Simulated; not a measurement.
SnSe:
```cif
data_Se4Sn4
_chemical_formula_sum 'Sn4 Se4'
_space_group_name_H-M_alt 'Cmcm'
_space_group_IT_number 63
_space_group_name_Hall '-C 2c 2'
_cell_length_a 3.86744
_cell_length_b 10.64537
_cell_length_c 5.94643
_cell_angle_alpha 90.000
_cell_angle_beta 90.000
_cell_angle_gamma 90.000
loop_
_space_group_symop_operation_xyz
  'x, y, z'
  '-x, -y, -z'
  '-x, -y, z+1/2'
  'x, y, -z+1/2'
  'x, -y, -z'
  '-x, y, z'
  '-x, y, -z+1/2'
  'x, -y, z+1/2'
  'x+1/2, y+1/2, z'
  '-x+1/2, -y+1/2, -z'
  '-x+1/2, -y+1/2, z+1/2'
  'x+1/2, y+1/2, -z+1/2'
  'x+1/2, -y+1/2, -z'
  '-x+1/2, y+1/2, z'
  '-x+1/2, y+1/2, -z+1/2'
  'x+1/2, -y+1/2, z+1/2'
loop_
_atom_site_label
_atom_site_type_symbol
_atom_site_symmetry_multiplicity
_atom_site_Wyckoff_symbol
_atom_site_fract_x
_atom_site_fract_y
_atom_site_fract_z
_atom_site_occupancy
Sn1 Sn 4 c 0.00000 0.15746 0.25000 1
Se1 Se 4 c 0.00000 0.16368 0.75000 1
```
(The calculation used a cell of 4 atoms; values per cell refer to that cell.)

Relaxed with LDA.

**Question.** Decompose the optical modes at the zone centre into irreducible representations, and say which are infrared and Raman allowed.

**Answer.** Point group mmm: Γ_opt = 2Ag + 2B1g + B1u + B2u + 2B3g + B3u. Infrared: B1u, B2u, B3u. Raman: Ag, B1g, B3g.

**Question.** Assign frequencies (DFPT, the unnamed program at the LDA level (PAW)).

**Answer.** B1u 23, B1g 35, Ag 36, B3g 60, B3g 117, B3u 140, B1g 145, Ag 168, B2u 179 cm⁻¹.

Subscripts of B labels follow the axes of the standard setting.

This is a known high-temperature phase of the composition, computed here at zero pressure and temperature. The cell was relaxed with LDA under the symmetry of its start; of distortions, only those at the zone centre were tested. A crystal of weakly bound layers computed without a dispersion correction: the cell and the soft elastic constants depend strongly on that. As this level gives no gap, phonon frequencies hold no LO–TO term and depend on the k-mesh and smearing (Fermi–Dirac, 0.1 eV here). Spin–orbit coupling is left out wherever it is not named.

Potentials: the later of the program's two PAW sets.
